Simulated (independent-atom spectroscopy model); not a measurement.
## X-ray reflectivity of Sn / MgO

Simulated: specular X-ray reflectivity by Parratt recursion with Névot-Croce roughness and Henke factors; no beam divergence or background; θ is the grazing angle of incidence, not 2θ. Photon energy 6930.3 eV; layers from the top.

```csv
layer,density (g/cm³),thickness (nm),roughness of its top (nm)
Sn,6.26,30.3,0.46
MgO,3.58,substrate,0.29
```

```
θ (°)  log₁₀ R
 0.09    -0.03
 0.13    -0.04
 0.17    -0.06
 0.21    -0.08
 0.25    -0.10
 0.29    -0.14
 0.33    -0.20
 0.37    -0.33
 0.41    -0.70
 0.45    -0.96
 0.49    -1.27
 0.53    -1.58
 0.57    -1.54
 0.61    -1.82
 0.65    -2.14
 0.69    -2.01
 0.73    -2.10
 0.77    -2.50
 0.81    -2.53
 0.85    -2.39
 0.89    -2.58
 0.93    -2.98
 0.97    -2.86
 1.01    -2.73
 1.05    -2.96
 1.09    -3.36
 1.13    -3.16
 1.17    -3.04
 1.21    -3.28
 1.25    -3.70
 1.29    -3.46
 1.33    -3.31
 1.37    -3.54
 1.41    -4.00
 1.45    -3.75
 1.49    -3.57
 1.53    -3.77
 1.57    -4.27
 1.61    -4.04
 1.65    -3.81
```

The reflectivity stays below one half from 0.37° on. Away from its ends the grid shows 8 minima deeper than 0.02 in log₁₀ R, and log₁₀ R is -3.8 at 1.65°.
